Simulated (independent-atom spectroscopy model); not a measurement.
Simulated characterisation of Na₃AgO₂

Density 3.922 g/cm³ (from a cell in the Crystallography Open Database); formula mass 209 g/mol; mass fractions Na 33.0 %, Ag 51.6 %, O 15.3 %.

**Photoelectron survey.** Peak areas are calculated for a homogeneous solid (computed cross sections, dipole angular factors, TPP-2M paths, tabulated binding energies of the elements, no chemical shifts). The TPP-2M gap parameter is set to 0, which shortens the paths if the solid is an insulator. Listed are full shells bound by more than 14 eV, with kinetic energy above 150 eV and area above 1 % of the strongest (a doublet is listed only if both partners pass the cuts on binding and kinetic energy, and then whole if its stronger partner passes 1 %); Auger lines and the 2s levels of N, O and F are left out, and shallow levels are bands in real solids.

Conditions: photon energy 1253.6 eV, 45° between source and analyser.

Peaks as binding energy (eV) (assignment, relative intensity): 30.5 (Na 2p, 8.1), 58.3 (Ag 4p3/2, 12.8), 63.5 (Na 2s, 12.4), 63.7 (Ag 4p1/2, 6.5), 97.0 (Ag 4s, 5.5), 368.3 (Ag 3d5/2, 100.0), 374.0 (Ag 3d3/2, 68.4), 532.0 (O 1s, 41.0), 573.0 (Ag 3p3/2, 50.1), 603.8 (Ag 3p1/2, 23.8), 719.0 (Ag 3s, 14.0), 1070.8 (Na 1s, 72.2).

**X-ray fluorescence.** Calculated with the Sherman equation for a thick sample under monochromatic light: primary fluorescence only, ideal detector. Only a fixed set of main lines is modelled (Kα, Kβ; from Sc Lℓ, Lη, Lα, Lβ1-4,6,15, Lγ1-3; from Gd Mα and Mβ, which are rough), and Siegbahn partners within 80 eV are merged at their weighted mean. Lines under 1 keV or 0.3 % are left out.

Conditions: 12 keV photons, incidence 60°, take-off 40° from the surface.

```
energy (keV)  assignment  relative intensity  depth (μm)
       1.041    Na Kα1,2                0.77        0.39
       2.634       Ag Lℓ                 2.7         2.4
       2.806       Ag Lη                 1.0         2.8
       2.984    Ag Lα1,2               100.0         3.3
       3.151      Ag Lβ1                46.7         3.7
       3.223    Ag Lβ3,4                20.1         3.9
       3.256      Ag Lβ6                0.88         4.0
       3.348   Ag Lβ2,15                12.1         4.3
       3.520      Ag Lγ1                 2.6         2.2
       3.747    Ag Lγ2,3                 1.8         2.0
```

The depth is the 1/e sampling depth of each line in this geometry.

**Electron-excited X-ray lines.** Line intensities are computed for a thin foil, without absorption or detector efficiency. Only a fixed set of main lines is modelled (Kα, Kβ; from Sc Lℓ, Lη, Lα, Lβ1-4,6,15, Lγ1-3; from Gd Mα and Mβ, which are rough), and Siegbahn partners within 80 eV are merged at their weighted mean. Lines under 0.5 % are left out.

Conditions: 300 keV beam, spectrum up to 20 keV.

```tsv
energy (keV)	assignment	relative intensity
0.525	O Kα1,2	48.0
1.041	Na Kα1,2	100.0
2.634	Ag Lℓ	1.8
2.806	Ag Lη	0.56
2.984	Ag Lα1,2	49.4
3.151	Ag Lβ1	18.8
3.223	Ag Lβ3,4	4.6
3.348	Ag Lβ2,15	4.5
3.520	Ag Lγ1	1.8
3.747	Ag Lγ2,3	0.83
```

**Core-loss edges.** Simulated for a thin specimen: atoms × partial cross section (first Born approximation, Dirac-Hartree-Slater continuum), single scattering, no white lines or giant resonances. Listed are K, p, d and f edges from 35 to 3200 eV; where a pair is split by more than 0.35 of the window only the lower edge is given, and overlap of windows is ignored.

Conditions: 100 keV beam, collection semi-angle 50 mrad, window 100 eV.

```
edge (eV)  assignment  relative intensity  cross section (b)
       58     Ag N2,3               100.0             110000
      368     Ag M4,5                20.6              22700
      532         O K                 5.2               2880
      573     Ag M2,3                 3.0               3350
     1071        Na K                 1.7                639
```
